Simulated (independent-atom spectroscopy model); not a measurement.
# Electron backscattering and penetration of EuAgSeF

Material: EuAgSeF, density 7.47 g/cm³ (from a cell in the Crystallography Open Database). Simulated by single-scattering Monte Carlo in a thick homogeneous target (6000 tracks per energy, so values carry statistical noise): Dirac partial-wave elastic cross sections of free atoms and continuous slowing down by the Joy-Luo formula, without straggling or secondary electrons. Tracks are followed down to 3 % of the beam energy or 100 eV, whichever is larger.

Beam tilt 60° from the normal.

```tsv
beam (keV)	backscatter coefficient	mean exit energy / beam energy	depth holding 99 % of tracks (nm)	median deposition depth (nm)	radius holding 90 % of exits (nm)
5	0.55	0.77	130	32	77
10	0.56	0.80	390	96	220
20	0.57	0.81	1200	300	660
```

Run: 0.88 s of CPU time on 1 thread of Intel(R) Xeon(R) Processor @ 2.60GHz (shared host), peak memory 0.87 GiB.
